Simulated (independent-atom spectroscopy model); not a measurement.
## Sr₅Ru₂N₆: calculated X-ray and electron spectroscopy data

Density 5.113 g/cm³ (from a DFT-relaxed cell); formula mass 724 g/mol; mass fractions Sr 60.5 %, Ru 27.9 %, N 11.6 %.

**Photoelectron survey.** Simulated without chemical shifts from Dirac-Slater cross sections, dipole angular factors and TPP-2M paths; analyser transmission is flat. The TPP-2M gap parameter is set to 0, which shortens the paths if the solid is an insulator. At this photon energy non-dipole terms are ignored and TPP-2M is extrapolated. Listed are full shells bound by more than 14 eV, with kinetic energy above 150 eV and area above 1 % of the strongest (a doublet is listed only if both partners pass the cuts on binding and kinetic energy, and then whole if its stronger partner passes 1 %); Auger lines and the 2s levels of N, O and F are left out, and shallow levels are bands in real solids.

Conditions: photon energy 9251.7 eV, 54.7° between source and analyser.

Peaks as binding energy (eV) (assignment, relative intensity): 20.1 (Sr 4p3/2, 1.9), 21.6 (Sr 4p1/2, 1.1), 38.9 (Sr 4s, 3.1), 43.2 (Ru 4p3/2, 2.0), 46.3 (Ru 4p1/2, 1.2), 75.0 (Ru 4s, 2.4), 134.2 (Sr 3d5/2, 1.5), 136.0 (Sr 3d3/2, 1.1), 270.0 (Sr 3p3/2, 15.6), 280.0 (Ru 3d5/2, 2.0), 280.3 (Sr 3p1/2, 8.8), 284.2 (Ru 3d3/2, 1.5), 358.7 (Sr 3s, 20.5), 401.6 (N 1s, 3.7), 461.5 (Ru 3p3/2, 12.9), 483.3 (Ru 3p1/2, 7.3), 586.1 (Ru 3s, 12.9), 1940.0 (Sr 2p3/2, 89.3), 2007.0 (Sr 2p1/2, 50.0), 2216.0 (Sr 2s, 100.0), 2838.0 (Ru 2p3/2, 63.7), 2967.0 (Ru 2p1/2, 36.1), 3224.0 (Ru 2s, 51.5).

**Photon attenuation.** Computed as the mass-weighted sum of elemental attenuation coefficients from the Elam tables.

```tsv
hν (keV)	μ/ρ (cm²/g)	half-value layer (mm)	photo (%)	coherent (%)	incoherent (%)
1.75	1072	0.00126	99.5	0.5	0.0
3.09	1379	0.000983	99.7	0.3	0.0
5	421.2	0.00322	99.2	0.8	0.0
10	65.75	0.0206	97.0	2.9	0.1
14.8	22.65	0.0599	94.2	5.4	0.4
15	21.85	0.0621	94.1	5.5	0.4
17.48	60.63	0.0224	98.2	1.6	0.2
50	5.443	0.249	93.9	3.8	2.3
150	0.3492	3.88	59.1	8.7	32.2
200	0.2109	6.43	42.0	8.5	49.6
```
